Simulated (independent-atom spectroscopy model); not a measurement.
## X-ray reflectivity of LiNbO₃ / InP

Calculated: specular X-ray reflectivity by Parratt recursion with Névot-Croce roughness and Henke factors; no beam divergence or background; θ is the grazing angle of incidence, not 2θ. Photon energy 6930.3 eV; layers from the top.

```csv
layer,density (g/cm³),thickness (nm),roughness of its top (nm)
LiNbO₃,4.48,26.9,0.47
InP,4.81,substrate,0.49
```

(θ (°), log₁₀ R): (0.090, -0.01), (0.130, -0.02), (0.170, -0.02), (0.210, -0.03), (0.250, -0.05), (0.290, -0.07), (0.330, -0.14), (0.370, -0.78), (0.410, -1.02), (0.450, -1.39), (0.490, -1.62), (0.530, -1.72), (0.570, -1.92), (0.610, -2.15), (0.650, -2.24), (0.690, -2.31), (0.730, -2.46), (0.770, -2.65), (0.810, -2.73), (0.850, -2.76), (0.890, -2.86), (0.930, -3.02), (0.970, -3.13), (1.010, -3.15), (1.050, -3.20), (1.090, -3.33), (1.130, -3.46), (1.170, -3.51), (1.210, -3.52), (1.250, -3.60), (1.290, -3.74), (1.330, -3.83), (1.370, -3.83), (1.410, -3.86), (1.450, -3.96), (1.490, -4.09), (1.530, -4.14), (1.570, -4.14), (1.610, -4.19), (1.650, -4.31), (1.690, -4.41), (1.730, -4.43), (1.770, -4.43), (1.810, -4.51), (1.850, -4.63), (1.890, -4.71), (1.930, -4.71), (1.970, -4.73), (2.010, -4.82), (2.050, -4.94), (2.090, -4.99), (2.130, -4.98), (2.170, -5.02), (2.210, -5.13), (2.250, -5.24), (2.290, -5.25), (2.330, -5.25), (2.370, -5.32), (2.410, -5.44), (2.450, -5.52)

The reflectivity stays below one half from 0.37° on. Away from its ends the grid shows no minima deeper than 0.02 in log₁₀ R, and log₁₀ R is -5.5 at 2.45°.
